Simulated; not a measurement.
Input:

Input:
```yaml
crystal:
  lattice:
    - [0.0, 2.5749676439, 2.5749676439]
    - [2.5749676439, 0.0, 2.5749676439]
    - [2.5749676439, 2.5749676439, 0.0]
  atoms:
    - { symbol: Li, position: [0.0, 0.0, 0.0] }
    - { symbol: Cl, position: [0.5, 0.5, 0.5] }
kpoints:
  mp_grid: { grid: [9, 9, 9] }
  band_path:
    path:
      - [[0.0, 0.0, 0.0], [0.5, 0.0, 0.5], [0.625, 0.25, 0.625]]  # Γ-X-U
      - [[0.375, 0.375, 0.75], [0.0, 0.0, 0.0], [0.5, 0.5, 0.5], [0.5, 0.25, 0.75], [0.5, 0.0, 0.5]]  # K-Γ-L-W-X
      - [VBM, CBM]
    npoints: 18
basis: { xc_grid: 2 }
hamiltonian:
  xc: pbe
  pseudopotentials: { kind: paw }
scf:
  n_extra_bands: 8
  convergence: { dr2_threshold: 0.0000000001 }
  occupations: { method: fixed }
checkpoint: { write: static.run }
output:
  forces: true
  stress: true
  eigenvalues: true
  cutoff_correction: 700 eV
  dos:
    e_range: [-15.0, 12.0]
    de: 0.05
    nscf_kmesh: { grid: [14, 14, 14] }
    projected: { site_lists: { cell: [Cl, Li] } }
```

Output (shortened):

```
Pseudopotential: Li, paw, valence charge 3
Pseudopotential: Cl, paw, valence charge 7
Functional definition: PBE
Crystal: 2 atoms, lattice volume = 34.146 Å³
Basis set: ecut = 420 eV, 645 PW (Γ), exchange–correlation on 50×50×50 points (8 copies of the dense FFT grid, shifted against one another)
Bands: 13, of which v1, the nominal top of the filled ones, is band 5 counted from 1 (4 counted from 0)
Symmetry: 48 space group operations
Space group: Fm-3m (ITA 225), of the structure as read, at distance tolerance 3.2e-5 Å
k-points: 35 of 729
SCF iter   1: F=—  HF=-1287.834002 eV  |F-HF|=—  |Δ(HF+E_count)|=         —  Δρ=2.06e-4  dr2=1.38e-5  ethr=1.77e-3  ⟨swp⟩=5.3  Hψ=2426  notcnv=0  defer=190
preconditioner: auto → none
SCF iter   2: F=—  HF=-1287.833916 eV  |F-HF|=—  |Δ(HF+E_count)|=   8.55e-5  Δρ=1.26e-4  dr2=6.22e-6  ethr=1.38e-7  ⟨swp⟩=2.4  Hψ=974  notcnv=0  defer=203
SCF iter   3: F=—  HF=-1287.833902 eV  |F-HF|=—  |Δ(HF+E_count)|=   1.45e-5  Δρ=1.08e-4  dr2=5.22e-6  ethr=6.22e-8  ⟨swp⟩=2.0  Hψ=491  notcnv=0  defer=170
SCF iter   4: F=—  HF=-1287.833900 eV  |F-HF|=—  |Δ(HF+E_count)|=   1.57e-6  Δρ=2.80e-5  dr2=2.98e-7  ethr=5.22e-8  ⟨swp⟩=2.1  Hψ=474  notcnv=0  defer=114
SCF iter   5: F=—  HF=-1287.833899 eV  |F-HF|=—  |Δ(HF+E_count)|=   1.22e-6  Δρ=4.86e-6  dr2=1.32e-8  ethr=2.98e-9  ⟨swp⟩=2.0  Hψ=471  notcnv=0  defer=110
SCF iter   6: F=—  HF=-1287.833899 eV  |F-HF|=—  |Δ(HF+E_count)|=   3.08e-9  Δρ=1.45e-6  dr2=1.09e-9  ethr=1.32e-10  ⟨swp⟩=2.3  Hψ=467  notcnv=0  defer=110
SCF iter   7: F=-1287.833899 eV  HF=-1287.833899 eV  |F-HF|=3.87e-11  |Δ(HF+E_count)|=  2.79e-10  Δρ=3.32e-7  dr2=5.61e-11  ethr=1.00e-12  ⟨swp⟩=6.7  Hψ=2577  notcnv=0
SCF 1 converged in 7 iterations: F = -1287.833899 eV  dr2 = 5.61e-11
NSCF: frozen V_eff on 16 k-points
NSCF: frozen V_eff on 16 k-points
NSCF: frozen V_eff on 11 k-points
NSCF: frozen V_eff on 2 k-points
NSCF: frozen V_eff on 8 k-points
NSCF: frozen V_eff on 8 k-points
NSCF: frozen V_eff on 8 k-points
NSCF: frozen V_eff on 6 k-points
NSCF: frozen V_eff on 2 k-points
NSCF: frozen V_eff on 6 k-points
NSCF: frozen V_eff on 129 k-points
NSCF: frozen V_eff on 104 k-points
SCF converged after 7 iterations
Free energy (F): -1287.833899 eV
Harris-Foulkes:  -1287.833899 eV  (|F-HF|=3.87e-11)
Internal energy: -1287.833899 eV  (E = F + TS)
E sigma→0 (E₀):  -1287.833899 eV
Estimated correction to a cutoff of 700 eV: -0.000277 eV
Fermi energy:    1.602867 eV
--- Per-component energies (eV) ---
  E_band       = -104.109970
  E_kinetic    = 183.615086
  E_local      = -327.426648  (includes V_loc(G=0)·N_el)
  E_nonlocal   = -4.752973
  E_hartree    = 95.526391
  E_xc         = -118.618239
  E_vxc        = -136.856749  (∫ρ·V_xc dr)
  E_paw        = -680.420997  (= ΣΔE_a)
  E_vpaw       = -9.741663  (= ΣTr[D̂ρ^β])
  E_aug_tail   = 0.000097  (compensation charges beyond the density's cutoff)
  E_ewald      = -435.756616
  E_smearing   =  0.000000  (= −TS)
  E_closure    = 0.000000  (closes the sum)
  Σ components = -1287.833899   (vs F -1287.833899, Δ=0.00e0)
  [band-id]    e_kinetic+e_local+e_nonlocal+2·e_hartree+e_vxc+e_vpaw+e_augmentation_tail = -104.110068   (vs E_band -104.109970, Δ=-9.86e-5)
--- Forces (eV/Å), atoms counted from 1 ---
  atom   1  Li     0.00000000     0.00000000     0.00000000
  atom   2  Cl     0.00000000     0.00000000     0.00000000
  max |Σ_I F_I| component: 0.0 eV/Å
--- Stress (GPa, compression-positive) ---
        0.008754       0.000000       0.000000
        0.000000       0.008754       0.000000
        0.000000       0.000000       0.008754
  P = ⅓ Tr σ = 0.0088 GPa (0.088 kbar)
--- Band table (eV; the first three rows and the last of 35) ---
  k-point 0: bands = ["-41.9230", "-11.7531", "1.6029", "1.6029", "1.6029", "7.8634", "13.3856", "13.3856", "13.3856", "15.9038", "15.9038", "16.0650", "16.0650"]
  k-point 1: bands = ["-41.9227", "-11.6945", "1.1835", "1.5707", "1.5707", "8.2446", "12.7473", "13.3642", "13.3642", "14.5735", "14.5735", "16.4491", "18.0987"]
  k-point 2: bands = ["-41.9220", "-11.5395", "0.2836", "1.4928", "1.4928", "8.7476", "12.3683", "12.4543", "12.4543", "15.0284", "15.0284", "16.9413", "20.5314"]
  k-point 34: bands = ["-41.9197", "-10.9882", "-0.6192", "-0.2857", "0.6320", "10.8852", "11.3866", "11.6173", "12.7328", "16.8543", "17.5737", "19.6536", "20.6660"]
```

Cost: very roughly 4 core-seconds on shared cores.

Symmetry was held in the PBE relaxation.

Potentials: the later of the program's two PAW sets.

The program is a plane-wave DFT code.
